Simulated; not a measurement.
ZrO$_{2}$:
Space group P4₂/mnm (No. 136); a = b = 4.8542 Å, c = 3.2464 Å, α = β = γ = 90.00°

| atom | site | symmetry | x | y | z |
|---|---|---|---|---|---|
| Zr | 2a | m.mm | 0.0000 | 0.0000 | 0.0000 |
| O | 4f | m.2m | 0.3062 | 0.3062 | 0.0000 |

Relaxed at zero pressure with plane-wave PAW HSE06.

Problem. The volume is raised by 3 % and shape and atoms relax at that volume. What pressure results, and how do the axes share the change?

Solution. -5.8 GPa; a 1.2 %, b 1.2 %, c 0.5 %; the energy rises by 7 meV/atom.

Problem. The gap sampled on the k-mesh is 5.25 eV before. And after?

Solution. 5.14 eV.

Problem. Give the new structure.

Solution. 
Space group P4₂/mnm (No. 136); a = 4.9134 Å, b = 4.9134 Å, c = 3.2637 Å, α = 90.00°, β = 90.00°, γ = 90.00°

| atom | site | symmetry | x | y | z |
|---|---|---|---|---|---|
| Zr | 2a | m.mm | 0.0000 | 0.0000 | 0.0000 |
| O | 4f | m.2m | 0.3068 | 0.3068 | 0.0000 |

The phase is kept; no other phase was compared at this pressure.

Space group P4_2/mnm (rutile). A made-up cell: these elements were put on the sites of a structure type; the Crystallography Open Database copy checked does not list it. It is not the phase usual at ambient conditions (space group No. 14). The cell was relaxed with HSE06 under the symmetry of its start; its stability against distortions is not shown here. No spin polarisation was allowed. Spin–orbit coupling is left out wherever it is not named.

Potentials: the later of the program's two PAW sets.
